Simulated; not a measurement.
RbCl (rock salt, space group No. 225) under volume change, DFT-PBEsol with PAW potentials, scaled uniformly.

```
V (Å³/atom)  E − E(relaxed) (meV/atom)  P (GPa)  gap on the k-mesh (eV)
-----------  -------------------------  -------  ----------------------
31.865                            17.7     1.99                    5.19
32.915                             7.4     1.20                    5.09
33.966                             1.7     0.54                    4.99
35.016                             0.0     0.00                    4.90
36.067                             1.5    -0.45                    4.81
37.117                             5.8    -0.83                    4.73
38.168                            12.2    -1.14                    4.66
```

**Question.** What does a third-order Birch–Murnaghan fit give for V₀, B₀ and B′?

**Answer.** V₀ = 35.02 Å³/atom, B₀ = 16.5 GPa, B′ = 5.1.

**Question.** How does the gap respond to pressure near equilibrium?

**Answer.** dE_g/d ln V ≈ -3.0 eV, so dE_g/dP = −(dE_g/d ln V)/B₀ ≈ 180 meV/GPa (for the gap sampled on this mesh).

Space group Fm-3m (rock salt). The cell was relaxed with PBEsol under the symmetry of its start. Spin–orbit coupling is left out wherever it is not named.

Potentials: the later of the program's two PAW sets.
